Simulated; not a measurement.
fluorite-structured PaH2

Method: PBE+U (U_eff = 3 eV on Pa 5f), scalar-relativistic; collinear spin; PAW, 420 eV, 10×10×10 k-mesh, Gaussian smearing of 0.05 eV; PAW files: the program's generated set soft_2.

```
Pa H
1.0
     0.00000    2.68984    2.68984
     2.68984    0.00000    2.68984
     2.68984    2.68984    0.00000
Pa H
1 2
Direct
  0.00000 0.00000 0.00000
  0.25000 0.25000 0.25000
  0.75000 0.75000 0.75000
```

The structure was built from a prototype; whether the compound forms in it isn't claimed.

Magnetic state: ferromagnetic, site spin moments Pa 0.81 μB.

The cell above was scaled in volume, with the cubic shape held. Energies are counted from the cell above.

The cell is relaxed to zero pressure at this level.

The electronic state has lower symmetry than the lattice and leaves a non-hydrostatic stress of up to 0.3 GPa in this cell.

```tsv
V (Å³/atom)	ΔE (meV/atom)	P (GPa)	largest moment (μB)
12.26	13.5	6.3	0.78
12.46	6.9	4.4	0.79
12.71	1.7	2.1	0.80
12.97	0.0	0.0	0.81
13.23	1.6	-1.9	0.81
13.49	?	?	?
13.88	17.9	-6.0	0.83
14.27	34.9	-7.9	0.85
```

Q: Fill in the withheld row.

A: ΔE (meV/atom): 6.1, P (GPa): -3.7, largest moment (μB): 0.82.

Q: What do the points give for the equilibrium volume, the bulk modulus and its pressure derivative (third-order Birch–Murnaghan)?

A: V0 = 12.97 Å³/atom, B0 = 101 GPa, B0′ = 3.9.

B0·V0 = 100.6 GPa × 12.97 Å³ = 8.14 eV/atom sets the scale: near the minimum ΔE ≈ ½ B0 V0 x², with x = V/V0 − 1, and a pressure of 1.0 GPa squeezes the volume by about 1 %. At the ends of the curve: x = −5.5 % predicts 12.3 meV/atom and the run gives 13.5; x = +10.0 % predicts 40.8 meV/atom and the run gives 34.9. The curve is steeper than the parabola on the compressed side and flatter on the expanded side: the bulk modulus rises with pressure.

With a Hubbard U or exact exchange the result depends on the state in which the open shell ends, and a lower one can't be excluded. Spin–orbit coupling, which matters for such heavy elements, is left out. The order of the orbitals lowers the symmetry, along an axis that is one of several equivalent ones. Site moments are of spin, integrated over atomic spheres. A U this large suits insulating oxides and halides; in metallic or weakly ionic compounds it tends to overlocalise the f shell and to swell the cell, often by several per cent. Moments, order and f weight that it makes in a metal aren't predictions.

Time and hardware: 8 of the runs behind this (inputs of 3 atoms) took 9.7 to 23 s of wall time each (median 10 s), on 2 threads of Arm Neoverse V1. Launch command: `dft run input.yaml --threads 2 --pin off --max-ram 3072MiB --backend cpu --events-out ev --progress --plain --runs-dir out`. The hosts were shared, so the times are rough. The program was a development build.
